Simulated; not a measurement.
Task: Each is relaxed and computed with PBEsol in a plane-wave PAW code. Which is the only metal?
A) AlP, P6_222 (Al on 3d, P on 3c)
B) CoP, CsCl type
C) MgO, CsCl type
D) CaO, CsCl type

Result: B, CoP, CsCl type. CoP: metal; MgO: gap 2.47 eV (indirect); AlP: gap 0.84 eV (indirect); CaO: gap 2.69 eV (indirect). Constructed cells (a structure type filled with these elements, in neither database checked): CoP, CsCl type. Typed or built starts, not in the databases checked: AlP, P6_222 (Al on 3d, P on 3c). Not the usual ambient phase: MgO, CsCl type; AlP, P6_222 (Al on 3d, P on 3c); CaO, CsCl type. Began spin-polarised and lost the moments: CoP, CsCl type. Unstable at this level: MgO, CsCl type; CaO, CsCl type. All cells were relaxed under the symmetry of their starts (and spin orders); stability against distortions was not tested throughout.

Potentials: the earlier of the program's two PAW sets. The files were generated under PBE; for other functionals the program regenerates the frozen cores, and for LDA and PBEsol the local potential too.
